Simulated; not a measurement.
Values for one crystal, relaxed and computed with PBEsol (plane waves, PAW); other levels are named.

```yaml
volume_per_atom: 17.09 Å³
electronic_character: metallic (no gap)
Elastic constants (relaxed ions, GPa): C11 = 93.3, C12 = 58.6, C44 = 32.3
Young's modulus: 67.4 GPa
Pressure derivative B′: 4.7
Poisson's ratio: 0.34
mechanical_stability: stable (all eigenvalues of C positive)
```

Task: Pick the material that matches.
(A) Al, Fd-3m (Al on 8a, Al on 16d)
(B) Mg, Fd-3m (Mg on 8a, Mg on 16d)
(C) Pd, diamond
(D) Co, Fd-3m (Co on 8a, Co on 16d)

Result: A, Al, Fd-3m (Al on 8a, Al on 16d)

The start of the workflow was typed in or built on a structure type; neither database checked (COD, Materials Project) lists it. It is not the phase usual at ambient conditions (space group No. 225). Symmetry was held in the PBEsol relaxation. At this level the phase is dynamically unstable (imaginary phonons). As this level gives no gap, shear constants depend on the k-mesh and smearing (Fermi–Dirac, 0.1 eV here).

Potentials: the earlier of the program's two PAW sets. The files were generated under PBE; for other functionals the program regenerates the frozen cores, and for LDA and PBEsol the local potential too.
